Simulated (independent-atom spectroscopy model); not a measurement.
**Ion backscattering of ZrPOs**

Material: ZrPOs, density 11.239 g/cm³ (from a DFT-relaxed cell). Calculated for a thin film: kinematic factor at the mean atomic weight, Rutherford cross section in the laboratory frame with L'Ecuyer screening, area = atoms × cross section. Energy loss, isotope splitting and nuclear resonances are left out, resolution is ideal, and atoms about as light as the ion give no peak.

Input settings:

```yaml
task: "rbs"
elements: ["Zr", "P", "Os"]
counts: [1, 1, 1]
density: 11.239   # g/cm^3
ion: "He"
ion_energy: 2.3   # MeV
scattering_angle: 150   # deg
```

Conditions: 2.3 MeV ⁴He ions, scattering angle 150°.

```csv
energy (keV),assignment,relative intensity,kinematic factor,cross section (b/sr)
1416,P,3.8,0.6156,0.246
1952,Zr,27.9,0.8489,1.78
2126,Os,100.0,0.9245,6.41
```

**Question.** How do the shares of the listed intensity compare with the atomic fractions?

**Answer.** Os: 75.9 % of the intensity, 33.3 % of the atoms; Zr: 21.2 % of the intensity, 33.3 % of the atoms; P: 2.9 % of the intensity, 33.3 % of the atoms. The Rutherford cross section grows roughly as Z².
